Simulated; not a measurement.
# Cu in Fd-3m

Space group Fd-3m, origin choice 1 (No. 227); a = b = c = 5.232 Å, α = β = γ = 90.00°

```json
[
 {"atom": "Cu", "site": "8a", "symmetry": "-43m", "x": "0.0000", "y": "0.0000", "z": "0.0000"}
]
```

**Question.** What layers does a cut along (110) meet, and what is the surface unit cell?

**Answer.** Surface mesh 3.699 Å × 5.232 Å, angle 90.0°, area 19.35 Å². The stacking repeats (up to a lateral shift) every 1.850 Å. Layers (atoms within 0.1 Å grouped), per mesh:

```tsv
layer	height (Å)	atoms	gap to next (Å)
1	0.00	Cu2	1.85
```

Relaxed structure: PBEsol, not spin-polarised, no dispersion term. These elements were put into this structure type; it need not be a real phase. (spglib and pymatgen; tolerance 0.01 Å.)
